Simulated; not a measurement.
KNbSe2: reading a single point

```
K Se Nb
1.0
     3.52949    0.00000    0.00000
    -1.76475    3.05663    0.00000
     0.00000    0.00000   17.28234
K Se Nb
2 4 2
Cartesian
  0.0000 0.0000 0.0000
  0.0000 0.0000 8.6412
  -0.0002 2.0379 2.6269
  1.7646 1.0188 11.2681
  -0.0002 2.0379 6.0143
  1.7647 1.0191 14.6554
  0.0000 0.0000 4.3206
  0.0000 0.0000 12.9618
```

The numbers come from plane-wave PAW DFT: r2SCAN, no spin polarisation, 500 eV, 8×8×2 Γ-centred k points, fermi-dirac occupations (width 0.0156 eV). Nothing was relaxed.

- Stress: The pressure is -1.3 GPa (compression positive), so with the atoms held at these fractions the cell would first shrink. The principal stresses -7.5, 1.7, 1.7 GPa differ, so its shape would change too.
- Electronic structure: The gap is 0.73 eV, indirect (the least direct gap found is 1.28 eV). A semilocal functional usually gives too small a gap.
- Band edges: Within 0.7 eV of the edges, the states project mainly on Nb d (80 %) and Se p (13 %) below the gap and on Nb d (43 %), K s (24 %) and Se p (12 %) above it.
- Forces: The largest is on Se3 (and as large on other atoms): 0.26 eV/Å, components (0.00, 0.00, 0.26). It makes 50° with the line to a nearest neighbour, Nb7 at 2.65 Å.

Origin: a database entry at a rescaled volume.

The run behind this (8 atoms in its input) took 2.8 min of wall time on one thread (processor not recorded). The program was a development build.
